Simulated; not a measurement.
# Regular-solution view of (Pt,Ir) in the structure of Pt

These are results of an electronic-structure code, DFT PBE, scalar-relativistic, plane waves, PAW, not measurements. (420 eV cutoff, 8×8×8 k-mesh, Gaussian smearing of 0.10 eV, no spin polarisation)

Reference structure (relaxed):

```yaml
crystal:
  lattice:
    - [-3.97011, 3.97011, 0.00000]
    - [-3.97011, 0.00000, 3.97011]
    - [0.00000, 3.97011, 3.97011]
  atoms:
    - { symbol: Pt, position: [0.00000, 0.00000, 0.00000] }
    - { symbol: Pt, position: [0.50000, 0.00000, 0.00000] }
    - { symbol: Pt, position: [0.00000, 0.50000, 0.00000] }
    - { symbol: Pt, position: [0.00000, 0.00000, 0.50000] }
    - { symbol: Pt, position: [0.50000, 0.50000, 0.00000] }
    - { symbol: Pt, position: [0.50000, 0.00000, 0.50000] }
    - { symbol: Pt, position: [0.00000, 0.50000, 0.50000] }
    - { symbol: Pt, position: [0.50000, 0.50000, 0.50000] }
```

Ir takes some of the 8 Pt sites (atoms counted from 1 above); cell and atoms relax within the symmetry of each ordered start. Mixing energies are taken at zero smearing, per mixed site, over the two end members in this structure (Fm-3m (225); 15.64 and 14.51 Å³/atom), which needn't be the usual structure of either. At x = 0.250, 0.375, 0.500, 0.750 symmetry holds every atom in place, so bonds can't adjust to the two sizes, and ΔH, Ω and T_c can come out far too high.

Spin-orbit coupling is left out, which matters for the bands and energies of heavy elements.

The lowest cell of each fraction:

```
x(Ir) sites with Ir  ΔH (meV/site)
0.250            2 6           68.7
0.375          4 5 7           95.4
0.500        2 3 5 8           83.5
0.750    1 2 3 5 6 7           70.3
```

Task: Read these as a regular solution, ΔH = Ω x(1 − x). What Ω does each fraction give, and does one Ω describe them?

Result:
```
x(Ir) x(1 − x)  Ω (meV) ideal entropy (k_B/site)
0.250    0.1875      366                     0.562
0.375    0.2344      407                     0.662
0.500    0.2500      334                     0.693
0.750    0.1875      375                     0.562
```

A least-squares fit gives Ω = 369 meV. The values spread by 73 meV, so the parabola is a rough summary: ordered cells differ in their arrangement as well as their fraction, and the curve can be lopsided.

Task: What does that say about mixing at finite temperature?

Result: Ω > 0 means a miscibility gap at low temperature. With ideal entropy the free energy Ωx(1 − x) + k_BT[x ln x + (1 − x) ln(1 − x)] loses its double well at T_c = Ω/2k_B = 2140 K. At 1000 K the spinodal, x(1 − x) = k_BT/2Ω, lies at x = 0.13 and 0.87. The end members differ by 2.5 % in mean lattice spacing, so size alone isn't the obvious source of Ω. The estimate takes small ordered cells for a random alloy and leaves out vibrations, short-range order, melting and other structures, so it gives a scale, not a phase diagram.

Cost: 8 runs of about 14 core-minutes in all, on Intel Xeon Platinum 8488C (Sapphire Rapids) (shared hosts).